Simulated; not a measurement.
A scan (energy over volume and axial ratio; atoms clamped) gave these values. Level of theory: r2SCAN (plane waves to 500 eV, PAW, scalar-relativistic).

| Quantity | Value |
|---|---|
| Shear modulus C′ = (C11 − C12)/2 (fit, atoms clamped) | 79 GPa |

Question: Of these crystals, all scanned alike, which one is it?
(A) CuI (zinc blende)
(B) PbSe (rock salt)
(C) CsPbBr₃ (cubic perovskite)
(D) LaSe (rock salt)

Answer: D, LaSe (rock salt). The others have, for the shear modulus C′ = (C11 − C12)/2: CuI 9 GPa, CsPbBr3 21 GPa, PbSe 57 GPa

All were relaxed with their symmetry unable to fall. CuI is run without spin polarisation. LaSe is run without spin polarisation. Spin-orbit coupling is left out. This is a high-temperature form of CsPbBr3. With partly filled bands, the response to shear is sensitive to the k mesh, so small differences along c/a are uncertain.

(A scan under strain: stresses follow from slopes of the energy per volume, elastic moduli from its curvatures.)
